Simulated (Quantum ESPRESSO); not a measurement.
Field gradients of RbCaBr3 from a PBE PAW density (pw.x of a modified build of Quantum ESPRESSO, JTH datasets) with the all-electron reconstruction of Petrilli and co-workers. The input of pw.x:

```
&CONTROL
  calculation = 'scf'
  prefix = 'x'
  pseudo_dir = './pseudo'
  outdir = './out'
  tprnfor = .true.
/
&SYSTEM
  ibrav = 0
  nat = 5
  ntyp = 3
  ecutwfc = 40
  ecutrho = 160
  occupations = 'fixed'
  nbnd = 24
/
&ELECTRONS
  conv_thr = 1e-11
/
ATOMIC_SPECIES
Rb 85.468 Rb.GGA_PBE-JTH.UPF
Ca 40.078 Ca.GGA_PBE-JTH.UPF
Br 79.904 Br.GGA_PBE-JTH.UPF
CELL_PARAMETERS angstrom
    5.736690000000     0.000000000000     0.000000000000
    0.000000000000     5.736690000000     0.000000000000
    0.000000000000     0.000000000000     5.736690000000
ATOMIC_POSITIONS crystal
Rb     0.500000000000     0.500000000000     0.500000000000
Ca     0.000000000000     0.000000000000     0.000000000000
Br     0.500000000000     0.000000000000     0.000000000000
Br     0.000000000000     0.500000000000     0.000000000000
Br     0.000000000000     0.000000000000     0.500000000000
K_POINTS automatic
4 4 4 0 0 0
```
The geometry is a computed Materials Project entry, not a measured one. It is RbCaBr3 in Pm-3m; whether this form has been observed was not checked. Stability against distortions was not tested.

Vzz is the sum of three terms, each taken along its main axis: the smooth valence density, the ions (nucleus and frozen core) with the augmentation charges of all other spheres, and the all-electron minus smooth density in the atom's own sphere. The split hangs on the datasets.  Cores are frozen. Against all-electron runs on small test molecules, this scheme's |Vzz| missed by −5 % on Br.

| site | smooth valence density | ions and other spheres | own sphere | Vzz (a.u.) |
|---|---|---|---|---|
| Br (atoms 3, 4, 5) | -0.181 | 0.203 | ___ | ___ |

Task: What belongs in the gaps?

Result: 
- Br (atoms 3, 4, 5), own sphere: 0.915
- Br (atoms 3, 4, 5), Vzz (a.u.): 0.938
